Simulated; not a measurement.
Input file for the program:

Input:
```yaml
crystal:
  lattice:
    - [6.6706, 0.0, 0.0]
    - [0.0, 6.6706, 0.0]
    - [0.0, 0.0, 3.8866]
  atoms:
    - { symbol: Mg, position: [0.32642, 0.67358, 0.0] }
    - { symbol: Mg, position: [0.67358, 0.32642, 0.0] }
    - { symbol: Mg, position: [0.82642, 0.82642, 0.5] }
    - { symbol: Mg, position: [0.17358, 0.17358, 0.5] }
    - { symbol: S, position: [0.31136, 0.31136, 0.0] }
    - { symbol: S, position: [0.68864, 0.68864, 0.0] }
    - { symbol: S, position: [0.18864, 0.81136, 0.5] }
    - { symbol: S, position: [0.81136, 0.18864, 0.5] }
kpoints:
  mp_grid: { grid: [4, 4, 6] }
basis: { xc_grid: 2 }
hamiltonian:
  xc: pbe
  pseudopotentials: { paw: { folder: ./paw }, kind: paw }
scf:
  occupations: { method: gaussian, width: 0.05 }
relax:
  f_tol: 0.02
  max_steps: 150
  cell: {}
output: { eigenvalues: true }
```

Output (shortened):

```
Pseudopotential: Mg, paw, valence charge 10
Pseudopotential: S, paw, valence charge 6
Functional definition: PBE
Crystal: 8 atoms, lattice volume = 172.942 Å³
Basis set: ecut = 420 eV, 3365 PW (Γ), exchange–correlation on 90×90×54 points (8 copies of the dense FFT grid, shifted against one another)
Bands: 40, of which v1, the nominal top of the filled ones, is band 32 counted from 1 (31 counted from 0)
Symmetry: 16 space group operations
Space group: P42/mnm (ITA 136), of the structure as read, at distance tolerance 5.6e-5 Å
k-points: 24 of 96
SCF 1 converged in 7 iterations: F = -11314.322436 eV  dr2 = 8.67e-8
relax step   1: F+E_penalty+E_count = -11314.32243553 eV  Δ(F+E_penalty+E_count) = +0.000e0 eV  max|allowed force component| = 1.510e-1 eV/Å  Δτ_max = 0.0000 Å  P = +7.271 GPa  Ω = 172.942 Å³  (7 SCF iters, dr2 threshold 1.00e-7 eV, accepted)
Crystal: 8 atoms, lattice volume = 185.240 Å³
Basis set: ecut = 420 eV, 3641 PW (Γ), exchange–correlation on 90×90×54 points (8 copies of the dense FFT grid, shifted against one another)
SCF 2 converged in 5 iterations: F = -11314.698837 eV  dr2 = 5.55e-7
relax step   2: F+E_penalty+E_count = -11314.69883669 eV  Δ(F+E_penalty+E_count) = -3.764e-1 eV  max|allowed force component| = 9.492e-2 eV/Å  Δτ_max = 0.0092 Å  P = +2.343 GPa  Ω = 185.240 Å³  energy of the carried Pulay correction = -7.236e-4 eV  (5 SCF …
Crystal: 8 atoms, lattice volume = 191.689 Å³
Basis set: ecut = 420 eV, 3761 PW (Γ), exchange–correlation on 90×90×54 points (8 copies of the dense FFT grid, shifted against one another)
SCF 3 converged in 5 iterations: F = -11314.757028 eV  dr2 = 4.74e-7
relax step   3: F+E_penalty+E_count = -11314.75702801 eV  Δ(F+E_penalty+E_count) = -5.819e-2 eV  max|allowed force component| = 5.378e-2 eV/Å  Δτ_max = 0.0137 Å  P = +0.314 GPa  Ω = 191.689 Å³  energy of the carried Pulay correction = -1.084e-3 eV  (5 SCF …
Crystal: 8 atoms, lattice volume = 192.818 Å³
Basis set: ecut = 420 eV, 3793 PW (Γ), exchange–correlation on 90×90×54 points (8 copies of the dense FFT grid, shifted against one another)
SCF 4 converged in 5 iterations: F = -11314.759458 eV  dr2 = 2.10e-7
relax step   4: F+E_penalty+E_count = -11314.75945820 eV  Δ(F+E_penalty+E_count) = -2.430e-3 eV  max|allowed force component| = 1.566e-2 eV/Å  Δτ_max = 0.0098 Å  P = +0.019 GPa  Ω = 192.818 Å³  energy of the carried Pulay correction = -1.145e-3 eV  (5 SCF …
Crystal: 8 atoms, lattice volume = 193.002 Å³
Basis set: ecut = 420 eV, 3777 PW (Γ), exchange–correlation on 90×90×54 points (8 copies of the dense FFT grid, shifted against one another)
SCF 5 converged in 5 iterations: F = -11314.759634 eV  dr2 = 1.23e-8
relax step   5: F+E_penalty+E_count = -11314.75963430 eV  Δ(F+E_penalty+E_count) = -1.761e-4 eV  max|allowed force component| = 2.169e-3 eV/Å  Δτ_max = 0.0023 Å  P = -0.006 GPa  Ω = 193.002 Å³  energy of the carried Pulay correction = -1.155e-3 eV  (5 SCF …
Crystal: 8 atoms, lattice volume = 193.002 Å³
Basis set: ecut = 420 eV, 3777 PW (Γ), exchange–correlation on 96×96×60 points (8 copies of the dense FFT grid, shifted against one another)
SCF 6 converged in 7 iterations: F = -11314.761076 eV  dr2 = 2.98e-11
relax step   6: F+E_penalty+E_count = -11314.76107646 eV  Δ(F+E_penalty+E_count) = -1.442e-3 eV  max|allowed force component| = 2.133e-3 eV/Å  Δτ_max = 0.0000 Å  P = +0.002 GPa  Ω = 193.002 Å³  stress off target by 3.09e-2 GPa  SCF on the basis re-selected at …
SCF converged after 7 iterations
Free energy (F): -11314.761076 eV
Harris-Foulkes:  -11314.761076 eV  (|F-HF|=2.00e-11)
Internal energy: -11314.761076 eV  (E = F + TS)
E sigma→0 (E₀):  -11314.761076 eV
Fermi energy:    4.355445 eV
--- Per-component energies (eV) ---
  E_band       = -1516.970879
  E_kinetic    = 707.845981
  E_local      = -8193.095097  (includes V_loc(G=0)·N_el)
  E_nonlocal   = 916.718567
  E_hartree    = 2868.804856
  E_xc         = -465.187835
  E_vxc        = -471.866798  (∫ρ·V_xc dr)
  E_paw        = -3638.937730  (= ΣΔE_a)
  E_vpaw       = -214.182754  (= ΣTr[D̂ρ^β])
  E_aug_tail   = -0.000598  (compensation charges beyond the density's cutoff)
  E_ewald      = -3510.909221
  E_smearing   =  0.000000  (= −TS)
  E_closure    =  0.000000  (closes the sum)
  Σ components = -11314.761076   (vs F -11314.761076, Δ=0.00e0)
--- Forces (eV/Å), atoms counted from 1 ---
  atom   1  Mg    -0.00213259     0.00213259     0.00000000
  atom   2  Mg     0.00213259    -0.00213259     0.00000000
  atom   3  Mg    -0.00213259    -0.00213259     0.00000000
  atom   4  Mg     0.00213259     0.00213259     0.00000000
  atom   5  S     -0.00172627    -0.00172627     0.00000000
  atom   6  S      0.00172627     0.00172627     0.00000000
  atom   7  S      0.00172627    -0.00172627     0.00000000
  atom   8  S     -0.00172627     0.00172627     0.00000000
  max |Σ_I F_I| component: 3.47e-18 eV/Å
--- Stress (GPa, compression-positive) ---
       -0.011861       0.000000       0.000000
        0.000000      -0.011861       0.000000
        0.000000       0.000000       0.030860
  P = ⅓ Tr σ = 0.0024 GPa (0.024 kbar)
--- Band table (eV; the first three rows and the last of 24) ---
  k-point 0: bands = ["-71.2896", "-71.2895", "-71.2893", "-71.2893", "-38.0544", "-38.0544", "-38.0542", "-38.0532", "-38.0442", "-38.0427", "-38.0406", "-38.0399", "-38.0399", "-38.0399", "-38.0384", "-38.0384", "-8.6084", "-7.9435", "-7.9435", "-7.8370", …
  k-point 1: bands = ["-71.2896", "-71.2895", "-71.2893", "-71.2893", "-38.0543", "-38.0543", "-38.0541", "-38.0533", "-38.0441", "-38.0428", "-38.0408", "-38.0403", "-38.0402", "-38.0402", "-38.0384", "-38.0384", "-8.5164", "-7.8930", "-7.8930", "-7.8352", …
  k-point 2: bands = ["-71.2895", "-71.2895", "-71.2893", "-71.2893", "-38.0543", "-38.0543", "-38.0539", "-38.0534", "-38.0437", "-38.0430", "-38.0412", "-38.0409", "-38.0407", "-38.0407", "-38.0383", "-38.0383", "-8.2838", "-7.8739", "-7.7874", "-7.7874", …
  k-point 23: bands = ["-71.2895", "-71.2895", "-71.2893", "-71.2893", "-38.0543", "-38.0543", "-38.0536", "-38.0536", "-38.0435", "-38.0435", "-38.0412", "-38.0412", "-38.0410", "-38.0410", "-38.0383", "-38.0383", "-7.9966", "-7.9966", "-7.7564", "-7.7564", …
--- Relaxed structure (5 steps of the walk, 5 accepted, 1 SCFs on fresh bases) ---
  F+E_penalty+E_count = -11314.76107646 eV   max|allowed force component| = 2.133e-3 eV/Å   (the final SCF, on the basis selected at the relaxed cell)
  cell:  # Å, volume = 193.0025 Å³
    - [6.881514027509726, 0.0, 0.0]
    - [0.0, 6.881514027509726, 0.0]
    - [0.0, 0.0, 4.075631510656365]
  atoms:
    - { symbol: Mg, position: [0.3268217283308912, 0.6731782716691086, 0.0] }
    - { symbol: Mg, position: [0.6731782716691086, 0.3268217283308912, 0.0] }
    - { symbol: Mg, position: [0.8268217283308912, 0.8268217283308912, 0.5] }
    - { symbol: Mg, position: [0.17317827166910876, 0.17317827166910876, 0.5] }
    - { symbol: S, position: [0.3123755248646999, 0.3123755248646999, 0.0] }
    - { symbol: S, position: [0.6876244751353002, 0.6876244751353002, 0.0] }
    - { symbol: S, position: [0.18762447513530006, 0.8123755248646997, 0.5] }
    - { symbol: S, position: [0.8123755248646997, 0.18762447513530006, 0.5] }
```

Cost: around 50 core-seconds (rough) on shared cores.

Space group P4_2/mnm. The start of the workflow was typed in or built on a structure type; neither database checked (COD, Materials Project) lists it. COD files the formula under space group No. 225. Whether it is the stable phase at ambient conditions was not checked. Symmetry was held in the PBE relaxation; its stability against distortions is not shown here.

Potentials: the earlier of the program's two PAW sets.

The program is a plane-wave DFT code.
